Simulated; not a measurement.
CuCl (zinc blende)

```yaml
crystal:
  lattice:
    - [0.00000, 2.67871, 2.67871]
    - [2.67871, 0.00000, 2.67871]
    - [2.67871, 2.67871, 0.00000]
  atoms:
    - { symbol: Cl, position: [0.25000, 0.25000, 0.25000] }
    - { symbol: Cu, position: [0.00000, 0.00000, 0.00000] }
```

The slice is a {111} plane (indices of the conventional cell) through the point (0.000, 0.000, 0.000) (fractional), spanned by u = [100] and v = [-1 2 0] in vectors of this cell: u (3.79 Å) and v (6.56 Å, at 90° to u). It covers one period; positions are fractions (u, v).

All values below come from r2SCAN (plane waves to 500 eV, PAW, scalar-relativistic). k mesh 11×11×11. Near the nuclei the fields are pseudised (PAW); where an atom keeps semicore shells as valence, they peak there. CuCl is run without spin polarisation. CuCl was relaxed with its symmetry unable to fall.

Task: Predict the map of the electron localisation function (ELF) on the slice.

Result: 
```
v \ u  0.00  0.14  0.29  0.43  0.57  0.71  0.86
-----  ----  ----  ----  ----  ----  ----  ----
0.88   0.14  0.13  0.11  0.03  0.03  0.11  0.13
0.75   0.82  0.74  0.32  0.06  0.06  0.32  0.74
0.62   0.84  0.80  0.16  0.17  0.17  0.16  0.80
0.50   0.46  0.19  0.17     x     x  0.17  0.19
0.38   0.02  0.06  0.12  0.14  0.14  0.12  0.06
0.25   0.05  0.12  0.58  0.80  0.80  0.58  0.12
0.12   0.19  0.12  0.55  0.84  0.84  0.55  0.12
0.00      x  0.31  0.11  0.37  0.37  0.11  0.31
```

Values: electron localisation function (ELF). Points within 0.5 Å of a nucleus are blanked (x), as the pseudised field means little there.
